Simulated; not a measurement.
SiO2 with Au replacing Si: gradients before and after relaxing the atoms

Start: a supercell of SiO2 (quartz type, P3_121) built from a COD entry, with all atoms left at the host's positions.

```
Au Si O
1.0
     7.37370    4.25721    0.00000
    -7.37370    4.25721    0.00000
     0.00000    0.00000   10.81820
Au Si O
1 17 36
Direct
  0.17677 0.82323 0.16667
  0.17677 0.82323 0.66667
  0.51010 0.48990 0.16667
  0.51010 0.48990 0.66667
  0.84343 0.15657 0.16667
  0.84343 0.15657 0.66667
  0.17677 0.35353 0.33333
  0.17677 0.35353 0.83333
  0.51010 0.02020 0.33333
  0.51010 0.02020 0.83333
  0.84343 0.68687 0.33333
  0.84343 0.68687 0.83333
  0.31313 0.15657 0.00000
  0.31313 0.15657 0.50000
  0.64647 0.82323 0.00000
  0.64647 0.82323 0.50000
  0.97980 0.48990 0.00000
  0.97980 0.48990 0.50000
  0.18680 0.22740 0.44050
  0.18680 0.22740 0.94050
  0.52013 0.89407 0.44050
  0.52013 0.89407 0.94050
  0.85347 0.56073 0.44050
  0.85347 0.56073 0.94050
  0.43927 0.29273 0.10717
  0.43927 0.29273 0.60717
  0.77260 0.95940 0.10717
  0.77260 0.95940 0.60717
  0.10593 0.62607 0.10717
  0.10593 0.62607 0.60717
  0.37393 0.47987 0.27383
  0.37393 0.47987 0.77383
  0.70727 0.14653 0.27383
  0.70727 0.14653 0.77383
  0.04060 0.81320 0.27383
  0.04060 0.81320 0.77383
  0.18680 0.95940 0.05950
  0.18680 0.95940 0.55950
  0.52013 0.62607 0.05950
  0.52013 0.62607 0.55950
  0.85347 0.29273 0.05950
  0.85347 0.29273 0.55950
  0.43927 0.14653 0.39283
  0.43927 0.14653 0.89283
  0.77260 0.81320 0.39283
  0.77260 0.81320 0.89283
  0.10593 0.47987 0.39283
  0.10593 0.47987 0.89283
  0.37393 0.89407 0.22617
  0.37393 0.89407 0.72617
  0.70727 0.56073 0.22617
  0.70727 0.56073 0.72617
  0.04060 0.22740 0.22617
  0.04060 0.22740 0.72617
```

Atoms are numbered from 1 in the order listed; like atoms form one site, named after its first atom.

Level of theory: DFT, PBE, plane waves and PAW, scalar-relativistic, 420 eV cutoff, Γ-centred 3×3×2 k-points, Fermi–Dirac smearing 0.01 eV, cell charge -1.

The largest force at the start is 25 eV/Å. Relaxing the ions at fixed cell moves them by 0.873 Å at most (atom 29, O) and 0.310 Å rms.

```json
{"site": "Au", "atom": "1", "moved (Å)": "0.025", "first shell before": "4 O at 1.61 Å", "first shell after": "4 O at 1.95–1.98 Å", "V_zz before (10²¹ V/m²)": "-18.09", "η before": "0.34"}
{"site": "Si2", "atom": "2", "moved (Å)": "0.041", "first shell before": "4 O at 1.61 Å", "first shell after": "4 O at 1.62 Å", "V_zz before (10²¹ V/m²)": "0.81", "η before": "0.53"}
{"site": "Si3", "atom": "3", "moved (Å)": "0.049", "first shell before": "4 O at 1.61 Å", "first shell after": "4 O at 1.62–1.63 Å", "V_zz before (10²¹ V/m²)": "-0.84", "η before": "0.91"}
{"site": "Si5", "atom": "5", "moved (Å)": "0.018", "first shell before": "4 O at 1.61 Å", "first shell after": "4 O at 1.63 Å", "V_zz before (10²¹ V/m²)": "0.85", "η before": "0.21"}
{"site": "Si6", "atom": "6", "moved (Å)": "0.133", "first shell before": "4 O at 1.61 Å", "first shell after": "4 O at 1.61–1.62 Å", "V_zz before (10²¹ V/m²)": "0.83", "η before": "0.54"}
{"site": "Si8", "atom": "8", "moved (Å)": "0.071", "first shell before": "4 O at 1.61 Å", "first shell after": "4 O at 1.62–1.64 Å", "V_zz before (10²¹ V/m²)": "0.94", "η before": "0.54"}
{"site": "Si9", "atom": "9", "moved (Å)": "0.338", "first shell before": "4 O at 1.61 Å", "first shell after": "4 O at 1.59–1.64 Å", "V_zz before (10²¹ V/m²)": "-1.66", "η before": "0.73"}
{"site": "Si10", "atom": "10", "moved (Å)": "0.063", "first shell before": "4 O at 1.61 Å", "first shell after": "4 O at 1.62–1.63 Å", "V_zz before (10²¹ V/m²)": "0.80", "η before": "0.75"}
{"site": "Si11", "atom": "11", "moved (Å)": "0.238", "first shell before": "4 O at 1.61 Å", "first shell after": "4 O at 1.62–1.64 Å", "V_zz before (10²¹ V/m²)": "-1.82", "η before": "0.77"}
{"site": "Si12", "atom": "12", "moved (Å)": "0.102", "first shell before": "4 O at 1.61 Å", "first shell after": "4 O at 1.61–1.63 Å", "V_zz before (10²¹ V/m²)": "0.83", "η before": "0.39"}
{"site": "O23", "atom": "23", "moved (Å)": "0.380", "first shell before": "2 Si at 1.61 Å, angle 144°", "first shell after": "2 Si at 1.63–1.64 Å, angle 122°", "V_zz before (10²¹ V/m²)": "9.17", "η before": "0.15"}
{"site": "O24", "atom": "24", "moved (Å)": "0.524", "first shell before": "2 Si at 1.61 Å, angle 144°", "first shell after": "2 Si at 1.61–1.62 Å, angle 138°", "V_zz before (10²¹ V/m²)": "9.00", "η before": "0.19"}
{"site": "O25", "atom": "25", "moved (Å)": "0.071", "first shell before": "2 Si at 1.61 Å, angle 144°", "first shell after": "2 Si at 1.62–1.63 Å, angle 147°", "V_zz before (10²¹ V/m²)": "8.81", "η before": "0.21"}
{"site": "O29", "atom": "29", "moved (Å)": "0.873", "first shell before": "1 Au at 1.61 Å, 1 Si at 1.61 Å, angle 144°", "first shell after": "1 Si at 1.59 Å, 1 Au at 1.95 Å, angle 137°", "V_zz before (10²¹ V/m²)": "9.74", "η before": "0.71"}
{"site": "O35", "atom": "35", "moved (Å)": "0.827", "first shell before": "1 Si at 1.61 Å, 1 Au at 1.61 Å, angle 144°", "first shell after": "1 Si at 1.62 Å, 1 Au at 1.98 Å, angle 121°", "V_zz before (10²¹ V/m²)": "10.85", "η before": "0.44"}
```

Q: What are V_zz and η after the relaxation?

A: 

| site | atom | V_zz after | η after | change of V_zz |
| --- | --- | --- | --- | --- |
| Au | 1 | 7.13 | 0.99 | – |
| Si2 | 2 | -0.74 | 0.92 | – |
| Si3 | 3 | -1.13 | 0.30 | -0.29 |
| Si5 | 5 | -1.26 | 0.25 | – |
| Si6 | 6 | 1.36 | 0.15 | +0.53 |
| Si8 | 8 | -0.61 | 0.96 | – |
| Si9 | 9 | 2.56 | 0.71 | – |
| Si10 | 10 | -1.54 | 0.66 | – |
| Si11 | 11 | -2.77 | 0.21 | -0.95 |
| Si12 | 12 | 0.39 | 0.37 | – |
| O23 | 23 | 8.08 | 0.40 | -1.09 |
| O24 | 24 | 9.05 | 0.35 | +0.05 |
| O25 | 25 | 10.51 | 0.10 | +1.70 |
| O29 | 29 | 12.69 | 0.36 | +2.95 |
| O35 | 35 | 11.52 | 0.75 | +0.67 |

The largest change of V_zz along a kept axis is on O29, from 9.74 to 12.69. The whole tensor moves most on Au, by 23.04 along its most changed direction. In per cent, |V_zz| changes by -12 to +30 on O (all sites that start above 2, bar those whose gradient vanishes or changes sign or whose main axis turns by over 40°). Where |V_zz| stays above 0.1 and the axes keep their order, η moves most on Si3, from 0.91 to 0.30. On O35, O29, O25, Si11 V_xx and V_yy change places (or their axes turn by over 50°), so the two values of η hide a larger change. On Au, Si9, Si8, Si5, Si12, Si2, Si10 the largest principal value lies along another axis in the second run, so the two V_zz can't be compared directly. The table leaves out 15 of the 30 sites, with |V_zz| up to 10.22; their tensors move by 2.33 at most along any direction. The statements above cover all sites. The electronic state changes along with the positions (a gap opens), so the changes aren't those of geometry alone. The host's own positions weren't relaxed first, so part of the change far from the defect can be the host's relaxation.

The defect repeats with the cell of 54 atoms, so it feels its images: sites between two images don't show the values beside a lone defect, and zeros or small values of η there can come from the images' arrangement. O and Si carry a gradient in the pure host already, so the values there aren't the defect's effect alone. A uniform background compensates the cell's charge.
Before: The run isn't spin-polarised, and a state with spin may lie lower. The defect cell has no gap above 0.1 eV on its mesh, so the values can hang on the smearing and the k-mesh. Spin–orbit coupling is left out, which by the program's warning shifts gradients at and beside heavy atoms such as Au by some per cent, and by up to a factor of two. The cell keeps the host's lattice, where the PBE pressure is 20 GPa (in a charged cell this depends on the convention for the mean potential). The neighbours have not yet relaxed around the defect (largest force 25 eV/Å), so the values at and beside it are those of a strained start, not of the defect in a real crystal.
After: The relaxation keeps the site symmetry 2 of the start, so the impurity can move only along its axis; a start off the site could end lower. Spin–orbit coupling is left out, which by the program's warning shifts gradients at and beside heavy atoms such as Au by some per cent, and by up to a factor of two.

Run times: of two timed runs behind this (inputs of 54 atoms), the shorter took 2.2 min of wall time and the longer 11 min, on one thread of Intel Xeon 6975P-C (Granite Rapids). Launch command: `dft run input.yaml --threads 1 --pin off --max-ram 3072MiB --backend cpu --events-out ev --progress --plain --runs-dir out`. The machines were shared, so the times are rough. The program was a development build.
